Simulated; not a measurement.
AlN:
Space group P6₃mc (No. 186); a = 3.1066 Å, b = 3.1066 Å, c = 4.9786 Å, α = 90.00°, β = 90.00°, γ = 120.00°

```json
[
 {"atom": "Al", "site": "2b", "symmetry": "3m.", "x": "0.6667", "y": "0.3333", "z": "0.0034"},
 {"atom": "N", "site": "2b", "symmetry": "3m.", "x": "0.3333", "y": "0.6667", "z": "0.1218"}
]
```

Relaxed at zero pressure with plane-wave PAW r²SCAN.

Question: The volume is raised by 9 % and shape and atoms relax at that volume. What pressure results, and how do the axes share the change?

Answer: -15.3 GPa; a 2.8 %, b 2.8 %, c 3.2 %; the energy rises by 48 meV/atom.

Question: The gap sampled on the k-mesh is 4.88 eV before. And after?

Answer: 4.13 eV.

Question: Give the new structure.

Answer: 
Space group P6₃mc (No. 186); a = b = 3.192 Å, c = 5.139 Å, α = β = 90.00°, γ = 120.00°

```
atom  site  symmetry       x       y       z
----  ----  --------  ------  ------  ------
Al      2b       3m.  0.6667  0.3333  0.0028
N       2b       3m.  0.3333  0.6667  0.1224
```

The phase is kept; no other phase was compared at this pressure.

Space group P6_3mc (wurtzite). The r²SCAN relaxation kept the symmetry of its start.

Potentials: the later of the program's two PAW sets. The files were generated under PBE; for other functionals the program regenerates the frozen cores, and for LDA and PBEsol the local potential too.
